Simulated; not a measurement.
Polymorphs of La₂MoF

The calculation used an electronic-structure code, DFT PBE, scalar-relativistic, plane waves, PAW. All cells share a 420 eV cutoff and Γ-centred k meshes spaced at most about 0.3 Å⁻¹ (about 0.25 or finer for metals, 2π included). No spin polarisation.

The zero of energy is the elements' standard structures at the same level (F₂ as a molecule); no fitted shifts are applied.

All energies are static (0 K, no zero-point motion). Larger cells and other orderings weren't all tried, so the list isn't exhaustive. In P-3m1, P4/mmm at 22.5 Å³/atom, P4/mmm at 22.1 Å³/atom an odd number of electrons in the primitive cell allows no gap without spin; a larger cell or a magnetic state could open one.

Invented guesses were relaxed alike, and ends that match in structure were merged. ΔE counts from the first row. Coordination counts La or Mo atoms around F (for each partner element, those within 1.25 times its shortest distance or 1.15 times the sum of covalent radii, where it is the nearest in units of that sum or under 1.3; the shortest distance is added where it is long for a bond). The ends were matched against large subsets of the Crystallography Open Database and the Materials Project, so a missing match doesn't prove that a structure is unreported.

```
#           reached from  type and space group  atoms  Å³/atom    coordination  ΔE (meV/atom)  gap on mesh (eV)  in databases
1    LiVSe2 type (P-3m1)       P-3m1 (No. 164)      4     22.5             F 6              0              0.00      no match
2  MnAlIr2 type (P4/mmm)      P4/mmm (No. 123)      4     22.5  F 8 from 3.1 Å             46              0.00      no match
3  TiAgHg2 type (P4/mmm)      P4/mmm (No. 123)      4     22.1             F 8            190              0.00      no match
```

The lowest: Space group P-3m1 (No. 164), trigonal, a = 3.581 Å, c = 8.113 Å. Around La lie 3 F at 2.81 Å, 3 Mo at 2.99 Å, 6 La at 3.58 Å and 3 La at 4.32 Å; around Mo lie 6 La at 2.99 Å; around F lie 6 La at 2.81 Å. Its energy over the elements is −0.82 eV/atom. It lies below the elements, which doesn't yet make it stable against other compounds or structures. An observed structure of this formula, if there is one, may be missing.

```
La Mo F
1.0
     3.58052    0.00000    0.00000
    -1.79026    3.10082    0.00000
     0.00000    0.00000    8.11334
La Mo F
2 1 1
Direct
  0.33333 0.66667 0.26595
  0.66667 0.33333 0.73405
  0.00000 0.00000 0.00000
  0.00000 0.00000 0.50000
```

The second: Space group P4/mmm (No. 123), tetragonal, a = 3.403 Å, c = 7.786 Å. Around La lie 4 Mo at 3.06 Å, 4 F at 3.13 Å, 4 La at 3.40 Å, 1 La at 3.78 Å and 1 La at 4.00 Å; Mo is surrounded by 8 La at 3.06 Å, 4 Mo at 3.40 Å and 2 F at 3.89 Å; around F lie 8 La at 3.13 Å, 4 F at 3.40 Å and 2 Mo at 3.89 Å. Counting La or Mo atoms around F, the first has F 6 and the second has F 8 from 3.1 Å. Cells relaxed within their symmetry can be saddle points. Some types were kept out of the candidates beforehand, so the set may lack a known form.
